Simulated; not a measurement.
The relaxed structure here is a generated cell of ZrRh: the first start was made by placing the elements on the sites of a structure type, and the end was not matched to a known phase here, so it may be hypothetical.

One stationary structure of ZrRh. Space group Pmmm (No. 47). These are PBE (plane waves to 420 eV, PAW, scalar-relativistic) values and carry that method's errors.

Space group Pmmm (No. 47); a = 2.9748 Å, b = 6.8969 Å, c = 8.9133 Å, α = β = γ = 90.00°

```csv
atom,site,symmetry,x,y,z
Zr,2s,mm2,0.5000,0.0000,0.3200
Zr,1e,mmm,0.0000,0.5000,0.0000
Zr,1g,mmm,0.0000,0.5000,0.5000
Rh,4u,m..,0.0000,0.2997,0.2481
```

| Property | Value |
|---|---|
| Volume per atom | 22.86 Å³ |
| Band gap | zero (metallic) |
| Density of states at the Fermi level | about 0.78 states/eV/atom (0.05 eV Fermi–Dirac broadening, 16×7×6 k-mesh) |
| Shortest distances | Rh–Zr 2.61 Å; Rh–Rh 2.76 Å; Zr–Zr 2.97 Å |
| k-mesh | 16×7×6 |

Band energies at high-symmetry points (eV from the Fermi level; labels of this space group; no spin-orbit coupling), from −5 eV up to 2.7 eV:

```json
[
 {"point": "Γ", "energies": "-4.47 -4.40 -4.04 -3.91 -3.50 -3.28 -3.25 -3.16 -2.87 -2.83 -2.65 -2.27 -2.10 -1.83 -1.81 -1.77 -1.74 -1.69 -1.67 -1.36 -1.21 -1.10 -0.97 -0.81 -0.77 -0.58 -0.47 -0.45 -0.27 0.38 0.69 1.12 1.57 2.00"},
 {"point": "X", "energies": "-4.22 -3.86 -3.83 -3.64 -3.60 -3.45 -3.34 -3.09 -3.09 -3.04 -2.87 -2.72 -2.50 -2.37 -2.15 -2.05 -1.72 -1.41 -1.40 -1.20 -1.03 -1.00 -0.87 -0.79 0.72 0.88 1.00 1.07 1.08 1.16 1.27 1.87 2.06 2.16 2.40"},
 {"point": "S", "energies": "-4.40 -4.02 -3.83 -3.69 -3.59 -3.48 -3.29 -3.07 -3.05 -2.90 -2.87 -2.72 -2.58 -2.36 -2.20 -2.15 -1.54 -1.46 -1.32 -1.22 -1.17 -0.68 -0.63 0.16 0.39 0.54 0.73 1.00 1.39 1.39 1.49 1.71 1.99 2.20 2.24 2.40"},
 {"point": "Y", "energies": "-4.85 -4.24 -3.94 -3.86 -3.79 -3.78 -3.74 -3.56 -3.43 -3.28 -3.07 -2.54 -2.48 -2.38 -2.36 -2.27 -2.25 -2.25 -1.44 -1.32 -1.20 -1.13 -1.06 -1.03 -0.91 -0.84 -0.75 -0.39 0.08 0.65 0.82 0.96 1.12 1.47 2.13"},
 {"point": "Z", "energies": "-4.23 -4.22 -3.74 -3.43 -3.24 -3.24 -3.23 -3.15 -2.92 -2.91 -1.87 -1.81 -1.77 -1.77 -1.72 -1.66 -1.54 -1.54 -1.28 -1.24 -1.20 -1.18 -0.98 -0.91 -0.88 -0.25 -0.22 0.21 0.30 0.77 0.82 1.58 1.77 2.52"},
 {"point": "U", "energies": "-4.24 -3.89 -3.82 -3.67 -3.55 -3.29 -3.18 -3.11 -3.05 -3.01 -2.91 -2.76 -2.54 -2.34 -2.27 -2.10 -2.07 -1.94 -1.44 -1.15 -0.87 -0.79 -0.51 -0.02 0.11 0.48 0.57 1.02 1.16 1.59 2.04 2.13 2.34 2.46 2.51 2.57"},
 {"point": "R", "energies": "-4.30 -3.95 -3.90 -3.87 -3.53 -3.30 -3.29 -3.18 -3.18 -3.05 -2.70 -2.52 -2.47 -2.41 -2.34 -2.13 -1.76 -1.64 -1.42 -1.14 -0.52 -0.44 -0.21 -0.19 -0.19 -0.07 0.34 1.07 1.39 1.58 2.23 2.37 2.51 2.55"},
 {"point": "T", "energies": "-4.46 -4.42 -4.30 -3.80 -3.77 -3.76 -3.75 -3.44 -3.34 -3.21 -2.96 -2.94 -2.83 -2.47 -2.37 -2.25 -2.09 -2.03 -1.32 -1.31 -1.26 -1.13 -1.12 -1.09 -0.91 -0.85 -0.50 -0.02 0.34 0.36 0.40 0.96 1.10 1.33 2.42"}
]
```

No spin polarisation in the result.

The run could not lose the symmetry of its start: the end is stationary, and may be a saddle point rather than a minimum.

It was reached from a disturbed copy of a P4₂/mmc (No. 131) cell (AFLOW prototype AB_tP4_131_c_e (B17, as in PtS)), against which it lies -0.25 eV/atom.
